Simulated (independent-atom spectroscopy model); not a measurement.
# X-ray reflectivity of TiO₂ / ZnSe / GaN

Model calculation of the specular X-ray reflectivity by Parratt recursion with Névot-Croce roughness and Henke factors; no beam divergence or background; θ is the grazing angle of incidence, not 2θ. Photon energy 8047.8 eV; layers from the top.

```tsv
layer	density (g/cm³)	thickness (nm)	roughness of its top (nm)
TiO₂	4.13	22.5	0.71
ZnSe	5.07	8.57	0.54
GaN	6.15	substrate	0.42
```

(θ (°), log₁₀ R): (0.080, -0.01), (0.110, -0.02), (0.140, -0.02), (0.170, -0.03), (0.200, -0.04), (0.230, -0.06), (0.260, -0.09), (0.290, -0.21), (0.320, -0.55), (0.350, -1.15), (0.380, -1.45), (0.410, -1.39), (0.440, -1.91), (0.470, -2.07), (0.500, -1.85), (0.530, -2.03), (0.560, -2.63), (0.590, -2.69), (0.620, -2.35), (0.650, -2.41), (0.680, -2.82), (0.710, -3.27), (0.740, -2.96), (0.770, -2.88), (0.800, -3.11), (0.830, -3.48), (0.860, -3.37), (0.890, -3.24), (0.920, -3.42), (0.950, -3.91), (0.980, -3.88), (1.010, -3.54), (1.040, -3.53), (1.070, -3.87), (1.100, -4.59), (1.130, -4.20), (1.160, -3.88), (1.190, -3.94), (1.220, -4.36), (1.250, -4.83)

The reflectivity stays below one half from 0.32° on. Away from its ends the grid shows 7 minima deeper than 0.02 in log₁₀ R, and log₁₀ R is -4.8 at 1.25°.
